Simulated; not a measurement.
MgF2 (rutile, space group No. 136) at seven volumes, DFT-HSE06 with PAW potentials, shape and atoms relaxed at each. One row is withheld.

```
V (Å³/atom)  P (GPa)  gap on the k-mesh (eV)
-----------  -------  ----------------------
9.977          11.71                   10.10
10.306          7.16                    9.85
10.634          3.30                    9.62
10.963          0.01                    9.40
11.292         -2.74                    9.19
11.621         -5.07                    9.00
11.950             ?                       ?
```

Fit the shown pressures and predict the withheld one.

P = (3/2)B₀(x^(7/2) − x^(5/2))[1 + (3/4)(B′ − 4)(x − 1)] with x = (V₀/V)^(2/3). Least squares on the six rows gives V₀ = 10.966 Å³/atom, B₀ = 99.9 GPa, B′ = 4.56. At V = 11.950, x = 0.9443 and P = -7.06 GPa. The run itself gave -7.00 GPa.

Do the same for the gap.

A parabola in y = ln(V/V₀) gives E_g = 9.40 + (-7.1)y + (4)y² eV; at y = 0.0859 that is 8.82 eV. The run gave 8.82 eV.

Space group P4_2/mnm (rutile). Symmetry was held in the HSE06 relaxation.

Potentials: the later of the program's two PAW sets.
